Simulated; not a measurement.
ScCu: stiffness from a series of strains

```
CELL_PARAMETERS angstrom
3.25600 0.00000 0.00000
0.00000 3.25600 0.00000
0.00000 0.00000 3.25600
ATOMIC_POSITIONS crystal
Sc 0.50000 0.50000 0.50000
Cu 0.00000 0.00000 0.00000
```

Atoms are numbered in the order listed.

The conventional cell has a = 3.256 Å, b = 3.256 Å, c = 3.256 Å, α = 90.00°, β = 90.00°, γ = 90.00°. Sc (atom 1) has 8 Cu at 2.82 Å as nearest neighbours. Cu (atom 2) has 8 Sc at 2.82 Å as nearest neighbours.

The geometry is COD entry 1523972, unchecked; take it as a test cell.

All numbers below come from an electronic-structure code, DFT, LDA, all-electron LAPW, scalar-relativistic.

Sampling and basis: a Γ-centred 11×11×11 k mesh, Fermi–Dirac smearing of 0.05 eV, basis error target 0.5 meV/atom, no spin polarisation.

The strain is applied along the Cartesian axes of the cell as listed (the other components stay zero). Fractional coordinates are held (clamped ions).

σ is the change of stress from the unstrained cell, whose pressure is -7.60 GPa (positive in compression); in σ tension is positive, so slopes are stress–strain coefficients at that pressure. In a metal the k mesh adds noise.

Only quantities that a quadratic follows smoothly over the whole series are listed; rougher ones are left out.

```tsv
εzz	σzz (GPa)	σxx (GPa)
-0.0200	-2.17	-1.27
0.0000	0.00	0.00
0.0100	0.97	0.60
0.0200	1.91	1.15
```

(1) Fit the series and read off the stiffness at zero strain.

(2) One run, at εzz = -0.0100, is withheld. Predict its row.

Results:

(1) Least-squares fits y = p0 + p1 x + p2 x² to the rows give σzz (GPa): p1 = 102, p2 = -310; σxx (GPa): p1 = 60.6, p2 = -160. So C11 = 102 GPa and C12 = 61 GPa, which gives B = (C11 + 2 C12)/3 = 75 GPa.

(2) The fits give -1.06, -0.62; the run gave -1.03, -0.63.

Timing: 5 timed runs behind this (inputs of 2 atoms) took 13 to 22 s of wall time each (median 21 s), on one thread of Intel Xeon Platinum 8488C (Sapphire Rapids). Launch command: `dft run input.yaml --threads 1 --pin off --max-ram 3072MiB --backend cpu --events-out ev --progress --plain --runs-dir out`. The hosts were shared with other jobs. The program was a development build.
